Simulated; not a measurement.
## From formation energies to a reaction energy: InGa3P4

All numbers below come from DFT PBE, scalar-relativistic, plane waves, PAW. Settings: cutoff 420 eV, Γ-centred meshes spaced at most about 0.3 Å⁻¹, and about 0.25 Å⁻¹ or finer for metals (2π included), Gaussian smearing. No spin polarisation.

The zero of energy is the elements' standard structures at the same level; no fitted shifts are applied. The references include black phosphorus.

Temperature and zero-point effects are left out. The reference form of P is held partly by dispersion forces, which this level lacks.

A trial structure of InGa3P4 (reached from: In and Ga ordered on rock salt sites; relaxed: space group Cmmm (No. 65), a = 7.449 Å, b = 10.535 Å, c = 3.711 Å) has a formation energy of 0.001 eV/atom. At its composition the lowest mixture among the elements and 6 reference phases computed alike (others may be missing) consists of these:

```
      phase             source  ΔE_f (eV/atom)
GaP (F-43m)  Materials Project          -0.432
InP (F-43m)  Materials Project          -0.245
```

Question: Write the balanced decomposition and find its energy per atom, per formula unit and per mole of formula units.

Answer: Balancing In, Ga and P gives InGa3P4 → 3 GaP + InP. The left side holds 8 atoms, and the products take 6/8 (GaP) and 2/8 (InP) of them. The mixture therefore lies at 6/8 × (-0.432) + 2/8 × (-0.245) = -0.385 eV/atom. The reaction energy is -0.385 − (0.001) = -0.386 eV/atom. Times 8 atoms that is -3.088 eV per InGa3P4, and times 96.485 it is -298 kJ per mole of InGa3P4. Decomposition is downhill, so the trial structure is unstable against this mixture.
